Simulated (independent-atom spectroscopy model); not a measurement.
## Electron backscattering and penetration of HfTiMo₄

Material: HfTiMo₄, density 9.554 g/cm³ (from a DFT-relaxed cell). Monte Carlo simulation with 6000 electron tracks, free-atom Dirac elastic cross sections and the Joy-Luo stopping power; no straggling, secondaries or channelling.

Beam tilt 0° from the normal.

| beam (keV) | backscatter coefficient | mean exit energy / beam energy | depth holding 99 % of tracks (nm) | median deposition depth (nm) | radius holding 90 % of exits (nm) |
| --- | --- | --- | --- | --- | --- |
| 7 | 0.37 | 0.72 | 190 | 59 | 97 |
| 10 | 0.38 | 0.73 | 330 | 98 | 180 |
| 15 | 0.38 | 0.73 | 630 | 190 | 330 |

Run: 1.1 s of CPU time on 1 thread of Intel(R) Xeon(R) Processor @ 2.60GHz (shared host), peak memory 0.87 GiB.
